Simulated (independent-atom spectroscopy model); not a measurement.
Peak areas are calculated for a homogeneous solid (computed cross sections, dipole angular factors, TPP-2M paths, tabulated binding energies of the elements, no chemical shifts). The TPP-2M gap parameter is set to 0, which shortens the paths if the solid is an insulator. Listed are full shells bound by more than 14 eV, with kinetic energy above 150 eV and area above 1 % of the strongest (a doublet is listed only if both partners pass the cuts on binding and kinetic energy, and then whole if its stronger partner passes 1 %); Auger lines and the 2s levels of N, O and F are left out, and shallow levels are bands in real solids. Conditions: photon energy 1486.7 eV, 60° between source and analyser; density 2.494 g/cm³.

Q: Which composition gives this spectrum?

| binding energy (eV) | relative intensity |
| --- | --- |
| 49.3 | 2.1 |
| 88.6 | 3.8 |
| 162.5 | 13.2 |
| 163.6 | 6.8 |
| 230.9 | 17.5 |
| 532.0 | 100.0 |
| 1303.0 | 18.7 |

In this model the signal per atom, relative to the largest, is 1.00 for the peak at 1303.0, 0.467 for the peak at 230.9, 0.763 for the peak at 532.0.

A. MgS₂O₇
B. MgSO₃
C. Mg₂S₂O₇
D. MgSO₄

A: A. Assignments: 49.3 Mg 2p, 88.6 Mg 2s, 162.5 S 2p3/2, 163.6 S 2p1/2, 230.9 S 2s, 532.0 O 1s, 1303.0 Mg 1s. Intensity over signal per atom gives Mg 18.7/1.00 ≈ 19, S 17.5/0.467 ≈ 37, O 100.0/0.763 ≈ 130, in the ratio 1 : 2 : 7.
